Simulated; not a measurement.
**Formation energy of AcSe in the NiAs-type structure**

Method: PBE, scalar-relativistic; no spin polarisation; PAW, 600 eV, 10×10×4 k-mesh, Gaussian smearing of 0.05 eV; PAW files: the program's generated set soft_2.

The structure was built from a prototype; whether the compound forms in it isn't claimed.

Symmetry: P6_3/mmc, No. 194, hexagonal system. Conventional cell: a = 4.294 Å, b = 4.294 Å, c = 8.089 Å, α = 90.00°, β = 90.00°, γ = 120.00°. Ac (site symmetry -3m) has 6 Se at 3.20 Å as nearest neighbours. Se (site symmetry -6m2) has 6 Ac at 3.20 Å as nearest neighbours. (Neighbours are counted to 15 % beyond the shortest distance.)

The elements were computed in their standard states with the same datasets, cutoff and functional (metals past bismuth relaxed, though not below 94.5 % of their measured volumes, the rest of the way estimated from pressure and bulk modulus). Absolute energies hang on the potentials; compare differences alone.

Energy of the relaxed cell (4 atoms, smearing extrapolated to zero): -43014.189 eV. Elements, in eV/atom: Ac -16034.583, Se -5469.080.

Problem. What is the formation energy?

Solution. [-43014.189 − (2 × -16034.583 + 2 × -5469.080)] / 4 = -1.72 eV/atom, or -166 kJ per mole of atoms.

The value is for 0 K, without zero-point energy. Uncorrected semilocal values for oxides, chalcogenides and halides often miss by tenths of an eV an atom. A negative value shows stability against the elements alone, not against other compounds or structures.

A formal count (Ac³⁺, Se²⁻) leaves 1 electron a formula unit beyond the anions' closed shells. It goes into the bands above the anion p states, which fits the metal found.

These numbers lack spin–orbit coupling.

Wall times with 4 atoms in the input, where recorded: PBE fixed-volume relaxation (7 runs), 31 to 59 s each; PBE single point, 84 s. They ran on 2 threads of Arm Neoverse V2. Launch command: `dft run input.yaml --threads 2 --pin off --max-ram 3072MiB --backend cpu --events-out ev --progress --plain --runs-dir out`. The times give a sense of scale, and aren't a controlled comparison. The hosts were shared, so the times are rough. The program was a development build.
